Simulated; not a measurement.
Relaxed TiPbO$_{3}$ (tetragonal-perovskite type, space group P4mm):

```xyz
10
Lattice="7.6768 0.0000 0.0000 3.8384 3.8384 0.0000 0.0000 0.0000 4.7844" Properties=species:S:1:pos:R:3 pbc="T T T"
Ti     1.9192     1.9192     2.3021
Ti     5.7576     1.9192     2.3021
Pb     0.0000     0.0000     0.1923
Pb     3.8384     0.0000     0.1923
O      1.9192     1.9192     4.0420
O      5.7576     1.9192     4.0420
O      1.9192     0.0000     1.7697
O      5.7576     0.0000     1.7697
O      7.6768     1.9192     1.7697
O      3.8384     1.9192     1.7697
```

The atoms are displaced by Q × the pattern below (from a DFPT mode at M = (0.5, 0.5, 0.0), largest move 1; Q in Å), at fixed cell. (q is in reciprocal vectors of the primitive cell; the cell shown is doubled to hold the pattern.)

| atom | x | y | z |
|---|---|---|---|
| Ti1 | 0.000 | 0.000 | -0.955 |
| Ti2 | 0.000 | 0.000 | 0.955 |
| O5 | 0.000 | 0.000 | -1.000 |
| O6 | 0.000 | 0.000 | 1.000 |
| O7 | 0.000 | -0.209 | 0.000 |
| O8 | 0.000 | 0.209 | 0.000 |
| O9 | -0.209 | 0.000 | 0.000 |
| O10 | 0.209 | 0.000 | 0.000 |

Atoms not listed stay in place.

The numbers are results of PBE (plane waves to 420 eV, PAW, scalar-relativistic), not measurements. k mesh 9×9×7 (Γ-centred), Fermi-Dirac smearing 0.05 eV. Spin-orbit coupling is left out, though Pb is heavy. The PAW data are the program's earlier set. TiPbO3 is run without spin polarisation. TiPbO3 was relaxed with its symmetry unable to fall.

```csv
Q (Å),−dE/dQ from forces (eV/Å)
-0.100,2.839
-0.083,2.366
-0.067,1.894
-0.050,1.420
-0.033,0.947
-0.017,0.474
0.000,0.000
0.017,-0.474
0.033,-0.947
0.050,-1.420
0.067,-1.894
0.083,-2.366
0.100,-2.839
```

What harmonic wavenumber does the curvature at Q = 0 give?

252 cm⁻¹. E″ = 28.42 eV/Å², M = Σ mᵢ|uᵢ|² = 122.1 u, ν̃ = 521.5·√(|E″|/M).

(For displaced atoms, the force is minus the slope of the energy, and its curvature is a force constant, which sets phonon frequencies.)
